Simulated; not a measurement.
Li3In2:
```xyz
5
Lattice="2.3857 1.3774 4.8866 -2.3857 1.3774 4.8866 0.0000 -2.7547 4.8866" Properties=species:S:1:pos:R:3 pbc="T T T"
Li     0.0000     0.0000     8.7320
Li     0.0000     0.0000     5.9277
Li     0.0000     0.0000     0.0000
In     0.0000     0.0000     3.0552
In     0.0000     0.0000    11.6045
```

Relaxed with PBE. Special points in fractions of this cell's reciprocal vectors: Γ (0.000, 0.000, 0.000); T (0.500, 0.500, 0.500); H2 (0.780, 0.220, 0.500); H0 (0.500, -0.220, 0.220); L (0.500, 0.000, 0.000); S0 (0.360, -0.360, 0.000); S2 (0.640, 0.000, 0.360); F (0.500, 0.000, 0.500).

Question: List the band energies nearest the Fermi level at these points for PBE with spin–orbit coupling in a plane-wave PAW code.

Answer: In eV from the Fermi level; about four levels below and three above (degenerate sets whole), none deeper than 8.9 eV; points with the same levels are listed once.

```csv
k,below,above
Γ,-1.92 -1.92 -0.83 -0.83,0.53 0.53 0.82 0.82
T,-7.50 -7.50 -4.61 -4.61,0.51 0.51 0.78 0.78
H2,-2.40 -2.40 -0.26 -0.26,1.63 1.63 3.81 3.81
L,-1.63 -1.63 -0.67 -0.67,0.86 0.86 1.07 1.07
S0,-1.56 -1.56 -1.35 -1.35,2.48 2.48 2.83 2.83
F,-1.76 -1.76 -1.58 -1.58,1.21 1.21 4.86 4.86
```

Space group R-3m. The workflow started from a Materials Project entry (that database holds measured and hypothetical structures alike); the Crystallography Open Database files this formula in space group No. 166, but the cells were not matched. Its standing as an ambient phase is unchecked. The cell was relaxed with PBE under the symmetry of its start; of distortions, only those at the zone centre were tested.

Potentials: the later of the program's two PAW sets.
